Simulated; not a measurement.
Bi: 209Bi nuclear quadrupole resonance

Cell: a measured structure from the Crystallography Open Database (COD) whose atoms were relaxed with PBE, the cell held.

```xyz
2
Lattice="2.2675 1.3091 3.9380 -2.2675 1.3091 3.9380 0.0000 -2.6183 3.9380" Properties=species:S:1:pos:R:3 pbc="T T T"
Bi    0.0000    0.0000    2.7911
Bi    0.0000    0.0000    9.0229
```

Atom numbers follow the list; atoms alike are taken as one site, whose name carries the number of the first.

The numbers come from a DFT calculation (r2SCAN, plane waves and PAW, scalar-relativistic, 500 eV cutoff, Γ-centred 9×9×9 k-points, Fermi–Dirac smearing 0.05 eV).

209Bi: I = 9/2, Q = -516.0 mb (year-2017 value). Static lattice, zero field.

(1) At which frequencies do the 209Bi NQR lines lie?

Results:

(1) For I = 9/2 and η = 0 the lines are |C_Q|/24 times 1, 2, 3 and 4; η shifts the lowest up most.

```tsv
site	atoms	V_zz (10²¹ V/m²)	C_Q (MHz)	η	line frequencies (MHz)
Bi	1, 2	-3.95	49.3	0.00	2.05, 4.11, 6.16, 8.22
```

An axis of threefold or higher order runs through Bi, so V_zz lies along it and η is zero.

Spin–orbit coupling is left out, which by the program's warning shifts gradients at and beside heavy atoms such as Bi by some per cent, and by up to a factor of two. Newer work puts Q(²⁰⁹Bi) near −420 mb, which would lower these couplings by about a fifth. With a gap of 0.17 eV under a smearing of 0.05 eV the band edges are partly filled, so small gradients can hang on the smearing and the k-mesh.

Timing: the run behind this (2 atoms in its input) took 19 s on one thread of Arm Neoverse V2, with a peak memory of 0.62 GiB. Launch command: `dft run input.yaml --threads 1 --pin off --max-ram 3072MiB --backend cpu --events-out ev --progress --plain --runs-dir out`. The host was shared, and the program was a development build.
